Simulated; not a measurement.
# ¹¹⁵In NMR of the central transition in InSe under strain

Cell: a structure deposited in the COD, relaxed with PBE at fixed cell and then changed (z stretched by 3 %, ions relaxed).

```
In Se
1.0
     4.05000    0.00000    0.00000
    -2.02500    3.50740    0.00000
     0.00000    0.00000   17.43790
In Se
4 4
Direct
  0.33333 0.66667 0.16935
  0.66667 0.33333 0.66935
  0.33333 0.66667 0.33065
  0.66667 0.33333 0.83065
  0.33333 0.66667 0.59561
  0.66667 0.33333 0.09561
  0.33333 0.66667 0.90439
  0.66667 0.33333 0.40439
```

Sites (sets of like atoms) are named by element and the number of their first atom in this list.

Computed with an electronic-structure code: DFT, PBE, plane waves and PAW, scalar-relativistic, 420 eV cutoff, Γ-centred 13×13×3 k-points, Fermi–Dirac smearing 0.05 eV.

¹¹⁵In has I = 9/2 and Q = 772.0 mb (Pyykkö 2018); at 7.05 T its Larmor frequency is ν₀ = 66.2 MHz (from the bare nuclear moment; shielding lowers the observed one by a per cent or two). Only the quadrupole interaction is simulated: positions count from each site's isotropic chemical shift, and shift anisotropy, dipolar and J coupling are left out.

Q: Give C_Q, η, the quadrupolar product P_Q = |C_Q|(1 + η²/3)^½, the second-order isotropic shift and the breadth of the pattern (static powder) for each In site.

A: 

```tsv
site	first shell	C_Q (MHz)	η	P_Q (MHz)	δ_QIS (ppm)	breadth (kHz)
In	3 Se at 2.67 Å; also 1 In at 2.81 Å	-200	0.00	200	-12647	4359
```

δ_QIS = −(ν_Q²/30ν₀²)[I(I+1) − 3/4](1 + η²/3) × 10⁶ ppm with ν_Q = 3|C_Q|/[2I(2I−1)]; it falls as 1/B₀² in ppm, and the breadth as 1/B₀ in kHz.

An axis of threefold or higher order runs through In, so V_zz lies along it and η is zero.

Without spin–orbit coupling (the program notes it for In) the gradients can shift by some per cent, and by up to a factor of two, as the program warns.

Timing: the run behind this (8 atoms in its input) needed 94 s of wall time on one thread of Intel Xeon 6975P-C (Granite Rapids), with a peak memory of 0.95 GiB. The command was `dft run input.yaml --threads 1 --pin off --max-ram 3072MiB --backend cpu --events-out ev --progress --plain --runs-dir out`. The host was shared, and the program was a development build.
